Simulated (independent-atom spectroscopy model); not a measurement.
Angle-resolved photoemission from 6.1 nm LiF on GaN

Calculated: angle-resolved photoelectron peak ratio of a uniform film on a substrate, with effective attenuation lengths from TPP-2M inelastic mean free paths (nominal band gaps) corrected for elastic scattering by the single-scattering albedo, Dirac-Hartree-Slater cross sections, magic-angle geometry in the dipole approximation. Angles are from the surface normal. Film LiF (2.59 g/cm³) on GaN (6.15 g/cm³), photon energy 1486.7 eV, peaks F 1s (film) and Ga 2p3/2 (substrate).

Attenuation lengths: 2.96 nm for the film peak in the film, 1.57 nm for the substrate peak in the film and 0.707 nm in the substrate.

The ratio is R = R∞·[1 − exp(−d/(L_f cos θ))]/exp(−d/(L_s cos θ)), with L_f and L_s the first two lengths and R∞ = 1.182 the ratio of the bulk signals, which holds the third.

```
emission angle (°)  film/substrate ratio
                 0                  50.2
                10                  53.5
                20                  65.5
                30                  95.2
                40                   176
                45                   272
```
